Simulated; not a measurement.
SnSb (rock salt, Fm-3m) under volume change, DFT-PBE with PAW potentials, scaled uniformly.

```tsv
V (Å³/atom)	E − E(relaxed) (meV/atom)	P (GPa)
26.947	47.1	6.15
27.835	19.9	3.75
28.723	4.8	1.74
29.612	0.0	0.05
30.500	3.8	-1.36
31.388	(withheld)	(withheld)
32.277	(withheld)	(withheld)
```

**Question.** Some entries are withheld; supply them.

**Answer.** 
- 31.388, E − E(relaxed) (meV/atom): 14.7
- 31.388, P (GPa): -2.55
- 32.277, E − E(relaxed) (meV/atom): 31.7
- 32.277, P (GPa): -3.55

**Question.** What does a third-order Birch–Murnaghan fit give for V₀, B₀ and B′?

**Answer.** V₀ = 29.64 Å³/atom, B₀ = 51.2 GPa, B′ = 4.8.

The workflow started from an entry of the Crystallography Open Database (COD), which files this formula under 2 space groups. Its standing as an ambient phase is unchecked. The cell was relaxed with PBE under the symmetry of its start; whether a distortion lowers the energy is not shown. Scalar-relativistic: spin–orbit coupling is off unless named, which matters more the heavier the elements.

Potentials: the later of the program's two PAW sets.
